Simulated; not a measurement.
## AcBi, relaxed from a CuPt-type start to space group Fm-3m (read at 0.02 Å)

Computed with an electronic-structure code (plane waves, PAW, 600 eV cutoff): PBEsol, scalar-relativistic, no spin polarisation, 8×8×8 k-mesh, Gaussian smearing of 0.05 eV; PAW files: the program's generated set soft_2.

```
Ac Bi
1.0
     2.40394    1.38791    3.92277
    -2.40394    1.38791    3.92277
     0.00000   -2.77583    3.92277
Ac Bi
1 1
Cartesian
  0.0000 0.0000 5.8842
  0.0000 0.0000 0.0000
```

This is a trial structure made by placing the elements on a prototype's sites, so it needn't be the stable form.

The cell is relaxed to zero pressure at this level.

The cell has space group Fm-3m (read at 0.01 Å). In it the stress is 0.03, 0.03, 0.05, 0.00, 0.00, 0.00 GPa and the largest force component 0.000 eV/Å. Each change below starts from this cell, without further relaxation. Stress is in GPa, positive in compression, in the order xx, yy, zz, yz, xz, xy; energies are counted from the cell above and are free energies with the smearing's entropy, which match forces and stress in a metal.

**Question.** What happens when atom 1 (Ac) is moved by 0.05 Å along z?

**Answer.** The energy changes by 3.7 meV per cell, and the force on it along the shift is -0.145 eV/Å (−F/u = 2.90 eV/Å²). Stress: 0.08, 0.08, 0.05, 0.00, 0.00, 0.00.
```
atom  Fx (eV/Å)     Fy      Fz
 Ac1      0.000  0.000  -0.145
 Bi2      0.000  0.000   0.145
```
In a harmonic crystal the energy would rise by −½F·u = ½ × 2.90 × 0.05² eV = 3.6 meV, which matches.

**Question.** What stress follows from an engineering strain of 1 % in xz, atoms carried along?

**Answer.** 0.04, 0.03, 0.05, -0.01, -0.41, 0.18 GPa; the energy changes by 1.0 meV per cell.
The change of the stress over the strain gives a clamped-atom stiffness of about 41 GPa for this component.
In a harmonic crystal the energy would rise by V(½Cε² − σ₀ε), with σ₀ the stress of the unstrained cell, = 1.0 meV, which matches.

For elements this heavy, spin–orbit coupling would shift levels and gaps; it isn't included here.

Timing: 3 timed runs behind this (PBEsol single point; inputs of 2 atoms) needed 7.7 to 19 s of wall time each, on 4 threads (processor not recorded). The program was a development build.
